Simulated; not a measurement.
## RaSn (CsCl-type structure)

Method: PBE, scalar-relativistic; no spin polarisation; PAW, 600 eV, Γ-centred 8×8×8 mesh, 0.05 eV Gaussian smearing. The datasets are the program's generated set soft_2.

```yaml
crystal:
  lattice:
    - [4.37182, 0.00000, 0.00000]
    - [0.00000, 4.37182, 0.00000]
    - [0.00000, 0.00000, 4.37182]
  atoms:
    - { symbol: Ra, position: [0.00000, 0.00000, 0.00000] }
    - { symbol: Sn, position: [0.50000, 0.50000, 0.50000] }
```

This is a trial structure made by placing the elements on a prototype's sites, so it needn't be the stable form.

The cell has space group Pm-3m (read at 0.01 Å). In it the stress is 0.00, 0.00, 0.00, 0.00, 0.00, 0.00 GPa and the largest force component 0.000 eV/Å. Each change below starts from this cell, without further relaxation. Stress is in GPa, positive in compression, in the order xx, yy, zz, yz, xz, xy; energies are counted from the cell above and are free energies with the smearing's entropy, which match forces and stress in a metal.

Q: What happens when atom 1 (Ra) is moved by 0.02 Å along x?

A: The energy changes by 0.4 meV per cell, and the force on it along the shift is -0.0372 eV/Å (−F/u = 1.86 eV/Å²). Stress: 0.00, 0.00, 0.00, 0.00, 0.00, 0.00.
```tsv
atom	Fx (eV/Å)	Fy	Fz
Ra1	-0.037	0.000	0.000
Sn2	0.037	0.000	0.000
```

Q: One atom was moved along a Cartesian axis, and these forces appeared. Which atom, and about how far?
| atom | Fx (eV/Å) | Fy | Fz |
| --- | --- | --- | --- |
| Ra1 | 0.000 | 0.000 | -0.037 |
| Sn2 | 0.000 | 0.000 | 0.037 |

A: Atom 1 (Ra) is moved by 0.02 Å along z; the energy changes by 0.4 meV per cell. Moving the other atom the opposite way is the same thing.

Q: A single strain component, atoms carried along, gave the stress 0.01, 0.02, 0.02, 0.44, 0.00, 0.00. Which component, and about how large?

A: An engineering strain of -2 % in yz; the energy changes by 2.3 meV per cell.

Q: What stress follows from an engineering strain of -2 % in xz, atoms carried along?

A: 0.02, 0.01, 0.02, 0.00, 0.44, 0.00 GPa; the energy changes by 2.3 meV per cell.
The change of the stress over the strain gives a clamped-atom stiffness of about 22 GPa for this component.
In a harmonic crystal the energy would rise by V(½Cε² − σ₀ε), with σ₀ the stress of the unstrained cell, = 2.3 meV, which matches.

Q: All atoms and the cell are disturbed at random:
```
CELL_PARAMETERS angstrom
4.36512 -0.02096 -0.04628
-0.02096 4.39846 -0.00718
-0.04628 -0.00718 4.31458
ATOMIC_POSITIONS crystal
Ra 0.99834 0.99641 0.00427
Sn 0.50166 0.50359 0.49573
```
Give the energy change, the stress and the forces.

A: 6.3 meV per cell; stress 0.22, 0.27, 0.27, 0.08, 0.49, 0.22 GPa.
| atom | Fx (eV/Å) | Fy | Fz |
| --- | --- | --- | --- |
| Ra1 | 0.025 | 0.061 | -0.068 |
| Sn2 | -0.025 | -0.061 | 0.068 |

Q: All atoms and the cell are disturbed at random:
```
CELL_PARAMETERS angstrom
4.32521 0.00374 0.00684
0.00374 4.32207 -0.00546
0.00684 -0.00546 4.41822
ATOMIC_POSITIONS crystal
Ra 0.99980 0.00216 0.97489
Sn 0.50020 0.49784 0.52511
```
Give the energy change, the stress and the forces.

A: 49.2 meV per cell; stress 0.62, 0.62, 0.44, 0.00, -0.07, -0.04 GPa.
| atom | Fx (eV/Å) | Fy | Fz |
| --- | --- | --- | --- |
| Ra1 | -0.001 | -0.036 | 0.435 |
| Sn2 | 0.001 | 0.036 | -0.435 |

Scalar-relativistic only: spin–orbit splittings of the heavy atoms' levels are missing.

Run times: 7 timed runs behind this (PBE single point; inputs of 2 atoms) took 12 to 54 s of wall time each (median 14 s), on 2 threads (processor not recorded). The program was a development build.
